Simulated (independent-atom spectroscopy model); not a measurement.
**Photoelectron survey of LiMn₂Fe₂P₄O₁₆**

Material: LiMn₂Fe₂P₄O₁₆, density 3.395 g/cm³ (from a DFT-relaxed cell). Peak areas are calculated for a homogeneous solid (computed cross sections, dipole angular factors, TPP-2M paths, tabulated binding energies of the elements, no chemical shifts). The TPP-2M gap parameter is set to 0, which shortens the paths if the solid is an insulator. The tabulated P 2p energy lies about 5 eV above that of elemental phosphorus, near the values of phosphates. At this photon energy non-dipole terms are ignored and TPP-2M is extrapolated. Listed are full shells bound by more than 14 eV, with kinetic energy above 150 eV and area above 1 % of the strongest (a doublet is listed only if both partners pass the cuts on binding and kinetic energy, and then whole if its stronger partner passes 1 %); Auger lines and the 2s levels of N, O and F are left out, and shallow levels are bands in real solids.

Conditions: photon energy 5414.7 eV, 90° between source and analyser.

```
binding energy (eV)  assignment  relative intensity
               47.2       Mn 3p                 2.5
               52.7       Fe 3p                 3.1
               82.3       Mn 3s                 3.9
               91.3       Fe 3s                 4.4
              135.3     P 2p3/2                 1.3
              136.2     P 2p1/2                0.69
              189.3        P 2s                 9.2
              532.0        O 1s                47.6
              638.7    Mn 2p3/2                12.4
              649.9    Mn 2p1/2                 6.6
              706.8    Fe 2p3/2                15.1
              719.9    Fe 2p1/2                 8.0
              769.1       Mn 2s                24.4
              844.6       Fe 2s                27.1
             2145.5        P 1s               100.0
```

Q: How do the shares of the listed intensity compare with the atomic fractions?

A: P: 41.8 % of the intensity, 16.0 % of the atoms; Fe: 21.7 % of the intensity, 8.0 % of the atoms; Mn: 18.7 % of the intensity, 8.0 % of the atoms; O: 17.9 % of the intensity, 64.0 % of the atoms. Subshell cross sections and mean free paths differ from peak to peak. No peak is listed for Li (not excited, outside the range or under the cut).
